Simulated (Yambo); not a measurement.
Yambo run on BeTe (wurtzite, space group P6_3mc, No. 186). The wavefunctions are PBE (stringent potentials; Quantum ESPRESSO, PseudoDojo norm-conserving, 107 Ry, without SOC) ones on a 3×3×2 mesh (28 occupied bands); a = 3.9508 Å, b = 3.9508 Å, c = 6.5177 Å, α = 90.00°, β = 90.00°, γ = 120.00°.

Yambo input:

```
rim_cut
gw0
dyson
el_el_corr
HF_and_locXC
ppa
em1d
RandQpts= 1000000
RandGvec= 1 Ry
EXXRLvcs= 106.6 Ry
VXCRLvcs= 426.4 Ry
Chimod= "HARTREE"
% BndsRnXp
 11 | 405 |
%
NGsBlkXp= 15 Ry
% LongDrXp
 1.0 | 1.0 | 1.0 |
%
PPAPntXp= 27.2114 eV
% GbndRnge
 1 | 216 |
%
GTermKind= "BG"
DysSolver= "n"
ExtendOut
% QPkrange
 1 | 1 | 28 | 29 |
 5 | 5 | 29 | 29 |
%
```

k points by index: 1 = Γ, 5 = K.

Table of the .qp output:

```
#    K-point    Band    Eo [eV]    E [eV]    E-Eo [eV]    Vxc [eV]    Vnlxc [eV]    Sc|Eo [eV]    Sc|E [eV]    dSc/dw|Eo [eV]    Re(Z)    Im(Z)
#
    1    28    0.000000    -0.848290    -0.848290    -13.56913    -15.42138    0.798897    1.003961    -6.577422    0.805335    -0.001283
    1    29    2.799278    3.023242    0.223965    -11.18720    -6.585588    -4.323598    -4.377648    -6.563397    0.805669    -0.001345
    5    29    2.266010    2.234471    -0.031538    -8.650672    -4.877463    -3.811715    -3.804747    -6.032871    0.818527    -0.001285
```
(The two width columns are left out.) Convergence of these settings isn't established.

Geometry relaxed with PBEsol.

This is not the ordinary phase of the substance; no match was found in the copy of COD used, and its stability was not checked.
